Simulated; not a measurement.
YN:
```xyz
2
Lattice="0.0000 2.4480 2.4480 2.4480 0.0000 2.4480 2.4480 2.4480 0.0000" Properties=species:S:1:pos:R:3 pbc="T T T"
Y      0.0000     0.0000     0.0000
N      2.4480     2.4480     2.4480
```

Relaxed with r²SCAN.

Problem. Give charges and volumes of the independent atoms from Bader basins, DFT-r²SCAN with PAW potentials.

Solution. 

| atom | Bader charge (e) | Bader volume (Å³) |
|---|---|---|
| Y1 | +1.97 | 13.0 |
| N2 | -1.97 | 16.4 |

Space group Fm-3m (rock salt). Symmetry was held in the r²SCAN relaxation. The run is not spin-polarised.

Potentials: the earlier of the program's two PAW sets. The files were generated under PBE; for other functionals the program regenerates the frozen cores, and for LDA and PBEsol the local potential too.
